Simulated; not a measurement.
## RaSi2 (space group P-3m1, from a cell of BaSi2)

Method: PBE, scalar-relativistic; no spin polarisation; PAW, 600 eV, Γ-centred 10×10×6 mesh, 0.05 eV Gaussian smearing; PAW files: the program's generated set soft_2.

```
CELL_PARAMETERS angstrom
4.10037 0.00000 0.00000
-2.05019 3.55103 0.00000
0.00000 0.00000 5.60782
ATOMIC_POSITIONS crystal
Ra 0.00000 0.00000 0.00000
Si 0.33333 0.66667 0.43556
Si 0.66667 0.33333 0.56444
```

The structure was built from a prototype; whether the compound forms in it isn't claimed.

The run above is the reference. The same cell was run again with other input settings; several of them aren't fit for production, so the rows show the settings' effect and aren't properties of the material.

| keys changed | outcome | ΔE (meV/atom) | P (GPa) | gap on the mesh (eV) | cell moment (μB) | largest force component (eV/Å) | SCF iterations | rough core-seconds | new warnings |
| --- | --- | --- | --- | --- | --- | --- | --- | --- | --- |
| none (reference) | converged | 0.0 | 0.0 | metal | – | 0.004 | – | – | – |
| basis.ecutwfc: 600 → "250 eV"; scf.mixing.preconditioner: "kerker" | converged | 1963.6 | -0.2 | metal | – | 0.034 | 8 | 4 | cutoff below recommended |
| hamiltonian.pseudopotentials: {"kind": "paw", "source": "jth"} | refused | – | – | – | – | – | 0 | 0.1 | – |
| hamiltonian.dispersion: "d3bjatm"; scf.algorithm: "density_mixing"; basis.xc_grid: 4 | converged | – | -1.7 | metal | – | 0.005 | 7 | 16 | – |
| scf.occupations.width: 0.05 → null; scf.occupations.method: "gaussian" → "tetrahedron_uncorrected"; scf.initial_density.chi_scale: 0.3 | converged | 6.2 | 0.1 | metal | – | 0.060 | 9 | 17 | band table not solved further |
| scf.mixing.preconditioner: "kerker_dos" | converged | 0.0 | 0.0 | metal | – | 0.004 | 7 | 17 | – |
| basis.ecutrho_ratio: 5 → 12 | converged | 0.0 | 0.0 | metal | – | 0.004 | 7 | 19 | – |

ΔE is the energy with the smearing extrapolated to zero. It is left out where the change alters the Hamiltonian or the spin treatment. The varied runs start from atomic densities (corrected by the program's trained start where that serves), with the default search for lower states unless a row changes it.

Question: What happens with these changes: basis.ecutwfc: 600 → "700 eV"; scf.occupations.width: 0.05 → null; scf.occupations.method: "gaussian" → "tetrahedron_uncorrected"; scf.algorithm: "density_mixing"?

Answer: outcome converged, ΔE (meV/atom) 6.1, P (GPa) 0.1, gap on the mesh (eV) metal, largest force component (eV/Å) 0.060, SCF iterations 8, rough core-seconds 16, new warnings band table not solved further.

Changing scf.mixing.preconditioner only steers the path to self-consistency, so the energy stays within 0.5 meV/atom.

The pair part of a dispersion correction pulls inward (a three-body part mostly pushes out), and in metals and ionic crystals with large ions it often overbinds.

2 further runs (cut off, refused for memory, with changed atoms or starts, or in doubt) are left out.

Of the reference: For elements this heavy, spin–orbit coupling would shift levels and gaps; it isn't included here.
